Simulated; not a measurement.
Total density of states per atom from DFT-PBEsol with PAW potentials, in 0.25 eV bins, energy from the Fermi level:

```
E (eV) | states/eV/atom
    -7.85 | ## 0.20
    -7.60 | ## 0.22
    -7.35 | ## 0.25
    -7.10 | ### 0.31
    -6.85 | #### 0.45
    -6.60 | ##### 0.52
    -6.35 | ##### 0.48
    -6.10 | ## 0.26
    -5.85 | ## 0.21
    -5.60 | ## 0.18
    -5.35 | ## 0.18
    -5.10 | ## 0.23
    -4.85 | ##### 0.50
    -4.60 | ######### 0.92
    -4.35 | ############ 1.30
    -4.10 | ########### 1.18
    -3.85 | ####################### 2.38
    -3.60 | ########## 1.01
    -3.35 | ###################### 2.27
    -3.10 | ##################### 2.20
    -2.85 | ################## 1.85
    -2.60 | ############################## 3.13
    -2.35 | ########## 1.01
    -2.10 | ##### 0.56
    -1.85 | #### 0.42
    -1.60 | ## 0.18
    -1.35 | ## 0.21
    -1.10 | ####### 0.71
    -0.85 | ##### 0.53
    -0.60 | #### 0.43
    -0.35 | #### 0.38
    -0.10 | ### 0.35
     0.15 | #### 0.37
     0.40 | ### 0.27
     0.65 | ## 0.23
     0.90 | ## 0.22
     1.15 | ## 0.24
     1.40 | ## 0.24
     1.65 | ### 0.31
     1.90 | #### 0.41
     2.15 | #### 0.45
     2.40 | #### 0.40
     2.65 | #### 0.40
     2.90 | #### 0.38
     3.15 | #### 0.37
     3.40 | #### 0.39
     3.65 | #### 0.43
     3.90 | #### 0.41
     4.15 | #### 0.40
     4.40 | #### 0.39
     4.65 | #### 0.40
```

Q: Which compound is it?
A) ScPd3, I4/mmm (Pd on 2b, Pd on 4d, Sc on 2a)
B) InPd, CsCl type
C) SiRu, CsCl type
D) TaC, CsCl type

A: B, InPd, CsCl type. Within 0.5 eV of the Fermi level: In 5p 46 %, Pd 4d 34 %, In 5s 15 %. Projections are on Löwdin-orthogonalised atomic valence shells; empty p or d shells of many metals are not among them.

Space group Pm-3m (CsCl type). The PBEsol relaxation kept the symmetry of its start. The run is not spin-polarised. Spin–orbit coupling is left out wherever it is not named.

Potentials: the earlier of the program's two PAW sets. The files were generated under PBE; for other functionals the program regenerates the frozen cores, and for LDA and PBEsol the local potential too.
